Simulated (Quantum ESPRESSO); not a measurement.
pw.x input (Quantum ESPRESSO 7.5; PBEsol, PseudoDojo standard norm-conserving files, scalar-relativistic):

```
&CONTROL
  calculation = 'scf'
  pseudo_dir = './pseudo'
  outdir = './out'
  tprnfor = .true.
  tstress = .true.
/
&SYSTEM
  ibrav = 0
  nat = 12
  ntyp = 3
  ecutwfc = 84.0
  ecutrho = 336.0
  occupations = 'smearing'
  smearing = 'fd'
  degauss = 0.002
  nbnd = 57
/
&ELECTRONS
  conv_thr = 1.2e-09
/
ATOMIC_SPECIES
O 15.9990 O.upf
Mg 24.3050 Mg.upf
W 183.8400 W.upf
CELL_PARAMETERS angstrom
  4.685060000000   0.000000000000   0.000000000000
  0.000000000000   5.689740000000   0.000000000000
 -0.047337000000   0.000000000000   4.938333000000
ATOMIC_POSITIONS crystal
O   0.257930000000   0.377330000000   0.900490000000
O   0.742070000000   0.622670000000   0.099510000000
O   0.742070000000   0.377330000000   0.599510000000
O   0.257930000000   0.622670000000   0.400490000000
O   0.216370000000   0.892110000000   0.934830000000
O   0.783630000000   0.107890000000   0.065170000000
O   0.783630000000   0.892110000000   0.565170000000
O   0.216370000000   0.107890000000   0.434830000000
Mg   0.500000000000   0.330700000000   0.250000000000
Mg   0.500000000000   0.669300000000   0.750000000000
W   0.000000000000   0.818850000000   0.250000000000
W   0.000000000000   0.181150000000   0.750000000000
K_POINTS automatic
6 6 6 0 0 0
```

End of the output:

```

[...]
     the Fermi energy is     9.4918 ev
!    total energy              =    -805.20718387 Ry
     estimated scf accuracy    <          2.3E-10 Ry
     smearing contrib. (-TS)   =       0.00000000 Ry
     internal energy E=F+TS    =    -805.20718387 Ry
     The total energy is F=E-TS. E is the sum of the following terms:
     one-electron contribution =    -317.43225301 Ry
     hartree contribution      =     197.24598015 Ry
     xc contribution           =    -163.01733474 Ry
     ewald contribution        =    -522.00357627 Ry
     convergence has been achieved in  12 iterations
     Forces acting on atoms (cartesian axes, Ry/au):
     atom    1 type  1   force =    -0.00822757   -0.00803547   -0.00609773
     atom    2 type  1   force =     0.00822757    0.00803547    0.00609773
     atom    3 type  1   force =     0.00822757   -0.00803547    0.00609773
     atom    4 type  1   force =    -0.00822757    0.00803547   -0.00609773
     atom    5 type  1   force =    -0.00876216    0.00292000    0.00724474
     atom    6 type  1   force =     0.00876216   -0.00292000   -0.00724474
     atom    7 type  1   force =     0.00876216    0.00292000   -0.00724474
     atom    8 type  1   force =    -0.00876216   -0.00292000    0.00724474
     atom    9 type  2   force =     0.00000000   -0.00220873    0.00000000
     atom   10 type  2   force =     0.00000000    0.00220873    0.00000000
     atom   11 type  3   force =     0.00000000   -0.00292945    0.00000000
     atom   12 type  3   force =     0.00000000    0.00292945    0.00000000
     Total force =     0.035438     Total SCF correction =     0.000032
     Computing stress (Cartesian axis) and pressure
          total   stress  (Ry/bohr**3)                   (kbar)     P=      -23.64
  -0.00015209   0.00000000   0.00000500          -22.37        0.00        0.73
   0.00000000  -0.00014525   0.00000000            0.00      -21.37        0.00
   0.00000500   0.00000000  -0.00018468            0.73        0.00      -27.17
```
In a gapped system the printed Fermi energy is only some level inside the gap.

Spin-orbit coupling is not included.

Geometry of the Materials Project entry, not relaxed at this level.
